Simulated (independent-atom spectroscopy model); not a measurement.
**X-ray reflectivity of Fe / Al₂O₃**

Simulated: specular X-ray reflectivity by Parratt recursion with Névot-Croce roughness and Henke factors; no beam divergence or background; θ is the grazing angle of incidence, not 2θ. Photon energy 8047.8 eV; layers from the top.

```
layer  density (g/cm³)  thickness (nm)  roughness of its top (nm)
   Fe             7.39            35.9                       0.53
Al₂O₃             3.95       substrate                       0.67
```

| θ (°) | log₁₀ R |
| --- | --- |
| 0.08 | -0.02 |
| 0.11 | -0.04 |
| 0.14 | -0.05 |
| 0.17 | -0.06 |
| 0.2 | -0.07 |
| 0.23 | -0.09 |
| 0.26 | -0.11 |
| 0.29 | -0.14 |
| 0.32 | -0.18 |
| 0.35 | -0.28 |
| 0.38 | -0.52 |
| 0.41 | -0.78 |
| 0.44 | -1.12 |
| 0.47 | -1.22 |
| 0.5 | -1.40 |
| 0.53 | -1.72 |
| 0.56 | -1.63 |
| 0.59 | -1.81 |
| 0.62 | -2.15 |
| 0.65 | -2.02 |
| 0.68 | -2.06 |
| 0.71 | -2.43 |
| 0.74 | -2.45 |
| 0.77 | -2.31 |
| 0.8 | -2.53 |
| 0.83 | -2.87 |
| 0.86 | -2.67 |
| 0.89 | -2.64 |
| 0.92 | -2.95 |
| 0.95 | -3.14 |
| 0.98 | -2.91 |
| 1.01 | -2.95 |
| 1.04 | -3.31 |
| 1.07 | -3.37 |
| 1.1 | -3.16 |
| 1.13 | -3.25 |
| 1.16 | -3.62 |
| 1.19 | -3.59 |
| 1.22 | -3.40 |
| 1.25 | -3.53 |
| 1.28 | -3.89 |
| 1.31 | -3.81 |
| 1.34 | -3.64 |
| 1.37 | -3.80 |
| 1.4 | -4.14 |
| 1.43 | -4.03 |
| 1.46 | -3.88 |
| 1.49 | -4.05 |
| 1.52 | -4.37 |
| 1.55 | -4.25 |
| 1.58 | -4.12 |
| 1.61 | -4.28 |
| 1.64 | -4.59 |
| 1.67 | -4.48 |
| 1.7 | -4.35 |
| 1.73 | -4.52 |
| 1.76 | -4.81 |
| 1.79 | -4.70 |
| 1.82 | -4.59 |
| 1.85 | -4.74 |

The reflectivity stays below one half from 0.38° on. Away from its ends the grid shows 12 minima deeper than 0.02 in log₁₀ R, and log₁₀ R is -4.7 at 1.85°.
